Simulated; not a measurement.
ZnGeAs2:
```
ZnGeAs2
1.0
   -2.83651     2.83651     5.60022
    2.83651    -2.83651     5.60022
    2.83651     2.83651    -5.60022
As Ge Zn
4 2 2
Direct
  0.37500   0.37603   0.50103
  0.62397   0.12500   0.99897
  0.87500   0.87397   0.49897
  0.12603   0.62500   0.00103
  0.50000   0.50000   0.00000
  0.25000   0.75000   0.50000
  0.00000   0.00000   0.00000
  0.75000   0.25000   0.50000
```

Relaxed with r²SCAN.

Question: Give charges and volumes of the independent atoms from Bader basins, the unnamed program at the r²SCAN level (PAW).

Answer: 

| atom | Bader charge (e) | Bader volume (Å³) |
|---|---|---|
| As1 | -0.55 | 27.4 |
| Ge5 | +0.53 | 19.3 |
| Zn7 | +0.57 | 15.9 |

Space group I-42d (chalcopyrite). The workflow started from an entry of the Crystallography Open Database (COD). Its standing as an ambient phase is unchecked. The r²SCAN relaxation kept the symmetry of its start; whether a distortion lowers the energy is not shown.

Potentials: the later of the program's two PAW sets.
